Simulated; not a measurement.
RuO$_{2}$:
```cif
data_O4Ru2
_chemical_formula_sum 'Ru2 O4'
_space_group_name_H-M_alt 'P 1'
_space_group_IT_number 1
_cell_length_a 4.52242
_cell_length_b 4.52242
_cell_length_c 3.11981
_cell_angle_alpha 90.000
_cell_angle_beta 90.000
_cell_angle_gamma 90.000
loop_
_space_group_symop_operation_xyz
  'x, y, z'
loop_
_atom_site_label
_atom_site_type_symbol
_atom_site_fract_x
_atom_site_fract_y
_atom_site_fract_z
_atom_site_occupancy
Ru1 Ru 0.50000 0.50000 0.50000 1
Ru2 Ru 0.00000 0.00000 0.00000 1
O1 O 0.80568 0.19432 0.50000 1
O2 O 0.19432 0.80568 0.50000 1
O3 O 0.30568 0.30568 0.00000 1
O4 O 0.69432 0.69432 0.00000 1
```

This is the PBE-relaxed structure.

All from plane-wave PAW PBE, unless another level is named. Predict the density of states at the Fermi level.

0.60 states/eV per atom (mean over ±0.08 eV).

Predict the formation energy from the elements (no fitted shifts).

-1.01 eV/atom.

Give the gap with spin–orbit coupling.

none (metallic).

Space group P4_2/mnm (rutile). Symmetry was held in the PBE relaxation. No spin polarisation was allowed. The references are the lowest solids computed at this level, not always the standard phases (solids in place of the gases). Scalar-relativistic: spin–orbit coupling is off unless named, which matters more the heavier the elements.

Potentials: the later of the program's two PAW sets.
